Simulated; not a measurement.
# antiAuCu3-structured Pa3Ge

Computed with an electronic-structure code (plane waves, PAW, 420 eV cutoff): PBEsol, scalar-relativistic, collinear spin, Γ-centred 8×8×8 mesh, 0.05 eV Gaussian smearing. The datasets are the program's generated set soft_2.

```
Pa Ge
1.0
     4.42009    0.00000    0.00000
     0.00000    4.42009    0.00000
     0.00000    0.00000    4.42009
Pa Ge
3 1
Cartesian
  0.0000 2.2100 2.2100
  2.2100 2.2100 0.0000
  2.2100 0.0000 2.2100
  0.0000 0.0000 0.0000
```

The cell came from substitution into a structure type; no database entry of this phase was matched, which doesn't show that none exists.

Magnetic state: non-magnetic, site spin moments none.

The cell has space group Pm-3m (read at 0.01 Å). In it the stress is -0.08, -0.08, -0.08, 0.00, 0.00, 0.00 GPa and the largest force component 0.000 eV/Å. Each change below starts from this cell, without further relaxation. Stress is in GPa, positive in compression, in the order xx, yy, zz, yz, xz, xy; energies are counted from the cell above and are free energies with the smearing's entropy, which match forces and stress in a metal.

Q: One atom was moved along a Cartesian axis, and these forces appeared. Which atom, and about how far?
| atom | Fx (eV/Å) | Fy | Fz |
| --- | --- | --- | --- |
| Pa1 | 0.000 | 0.674 | 0.000 |
| Pa2 | 0.000 | 0.674 | 0.000 |
| Pa3 | 0.000 | -1.522 | 0.000 |
| Ge4 | 0.000 | 0.175 | 0.000 |

A: Atom 3 (Pa) is moved by 0.20 Å along y; the energy changes by 149.5 meV per cell.

Q: A single strain component, atoms carried along, gave the stress -0.06, -0.09, -0.06, 0.00, -1.13, 0.00. Which component, and about how large?

A: An engineering strain of 1 % in xz; the energy changes by 3.1 meV per cell.

Scalar-relativistic only: spin–orbit splittings of the heavy atoms' levels are missing. The starting moments died out; a magnetic state reached from other starts isn't excluded.

Time and hardware: 3 timed runs behind this (inputs of 4 atoms) took 26 to 40 s of wall time each, on 4 threads (processor not recorded). The program was a development build.
